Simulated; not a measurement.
**What DFT gives for Al$_{2}$CdS$_{4}$**

```xyz
14
Lattice="-0.1557 5.0312 5.0662 5.2141 -0.1915 5.1019 5.2853 5.1381 -0.2627" Properties=species:S:1:pos:R:3 pbc="T T T"
Cd    5.1231    9.9758    4.8589
Cd    2.5429    2.4552    2.5083
Al    6.5429    6.2643    6.1842
Al    6.4908    3.7841    3.6375
Al    3.9063    3.6440    6.4077
Al    3.9270    6.4917    3.7119
S     3.8727    3.9730    3.8610
S     8.8173    6.4246    6.4283
S     6.4513    6.0381    3.7796
S     6.6467    8.5828    6.3084
S     3.9019    6.2209    6.2305
S     8.8324    8.6358    8.4940
S     6.2793    3.7073    6.0476
S     6.5339    6.4285    8.6615
```

The numbers come from plane-wave PAW DFT: PBE, no spin polarisation, 420 eV, 3×3×3 (shifted by 0.5, 0.5, 0 steps) k points, gaussian occupations (width 0.035 eV). Nothing was relaxed.

- Electronic structure: The gap on the k mesh is 2.35 eV; the mesh may miss the band edges, so the true gap of this level can be smaller.
- Forces: The largest is on S8: 2.41 eV/Å, components (1.90, -1.13, -0.96). It makes 135° with the line to a nearest neighbour, Al3 at 2.29 Å, pointing away from it.
- Band edges: Within 0.7 eV of the edges, the states project mainly on S p (92 %) below the gap and on Al s (31 %), S p (25 %) and Cd s (13 %) above it.
- Formation energy: -0.86 eV an atom against the elements' usual phases (free molecules for gases, crystals otherwise, with no correction for O₂ or N₂), so it is bound against them; other compounds may still compete. Relaxing would lower it.

Origin: a cell with some sites substituted, so it need not be a known compound. Caveats: an odd or shifted mesh can miss the band edges, so this level's true gap may be smaller; atoms or cell far from equilibrium.

Run time: the run behind this (14 atoms in its input) took 37 s (wall time) on 2 threads (processor not recorded). The program was a development build.
